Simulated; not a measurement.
Be2C (fluorite or antifluorite type, Fm-3m), DFT-LDA with PAW potentials: ε∞ = 6.84, cell volume 19.43 Å³. Infrared-active transverse modes:

```
ω_TO (cm⁻¹)  oscillator strength S_xx (e²/amu)
-----------  ---------------------------------
674.9                                    1.282
```

**Question.** Compute the static dielectric constant.

**Answer.** Each mode adds (4.921e7/V) S/ω²: 7.13. So ε0 = 14.0.

**Question.** What LO frequency does the Lyddane–Sachs–Teller relation give?

**Answer.** ω_LO = ω_TO √(ε0/ε∞) = 965 cm⁻¹.

Symmetry was held in the LDA relaxation.

Potentials: the earlier of the program's two PAW sets. The files were generated under PBE; for other functionals the program regenerates the frozen cores, and for LDA and PBEsol the local potential too.
